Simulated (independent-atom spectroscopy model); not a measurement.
Simulated ion backscattering from a thin film (Rutherford cross sections with L'Ecuyer screening, mean atomic weights, no energy loss or resonances); ideal resolution, and atoms about as light as the ion give no peak. Conditions: 1.5 MeV ⁴He ions, scattering angle 170°.

Task: Which composition gives this spectrum?

```tsv
energy (keV)	relative intensity
956	27.0
1306	37.9
1331	95.3
1386	100.0
```

In this model the signal per atom, relative to the largest, is 0.0450 for the peak at 956, 0.379 for the peak at 1306, 0.476 for the peak at 1331, 1.00 for the peak at 1386.

A. Cs₂In₂Hg₃Cl₇
B. Cs₂In₂HgCl₅
C. Cs₂In₃Hg₂Cl₈
D. Cs₂InHgCl₆

Result: D. Assignments: 956 Cl, 1306 In, 1331 Cs, 1386 Hg. Intensity over signal per atom gives Cl 27.0/0.0450 ≈ 600, In 37.9/0.379 ≈ 100, Cs 95.3/0.476 ≈ 200, Hg 100.0/1.00 ≈ 100, in the ratio 6 : 1 : 2 : 1.
